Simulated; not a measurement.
**How far is this SnP3 from the hull?**

Method: DFT PBE, scalar-relativistic, plane waves, PAW. Settings: cutoff 420 eV, Γ-centred meshes spaced at most about 0.3 Å⁻¹, and about 0.25 Å⁻¹ or finer for metals (2π included), Gaussian smearing. No spin polarisation.

Formation energies are uncorrected and refer to the elements' standard structures at the same level. The references include grey tin and black phosphorus.

Temperature and zero-point effects are left out. In I4/mmm an odd number of electrons in the primitive cell allows no gap without spin; a larger cell or a magnetic state could open one. The reference form of P is held partly by dispersion forces, which this level lacks.

The competitors are the elements and 3 reference phases of this chemical system (from databases or known types: Sn4P3, SnP, SnP3), relaxed at the same level; other known phases may be missing.

The candidate was reached from: random cell.

```
Sn P
1.0
    -1.88968    1.88968    5.21238
     1.88968   -1.88968    5.21238
     1.88968    1.88968   -5.21238
Sn P
1 3
Direct
  0.00000 0.00000 0.00000
  0.74168 0.74168 0.00000
  0.25832 0.25832 0.00000
  0.50000 0.50000 0.00000
```

**Question.** Where does it stand against these competitors?

**Answer.** Not the lowest form: another structure of the same formula lies lower. Its formation energy is 0.197 eV/atom. The lowest competing phase at this composition is this:

| phase | space group | source | share of atoms | ΔE_f (eV/atom) |
| --- | --- | --- | --- | --- |
| SnP3 | R-3m (No. 166) | COD | 1.0000 | -0.040 |

The candidate lies 0.24 eV/atom above this phase. The candidate matches no cell in the subsets of the Crystallography Open Database and the Materials Project at hand. A phase this far over the hull is unlikely to be made.
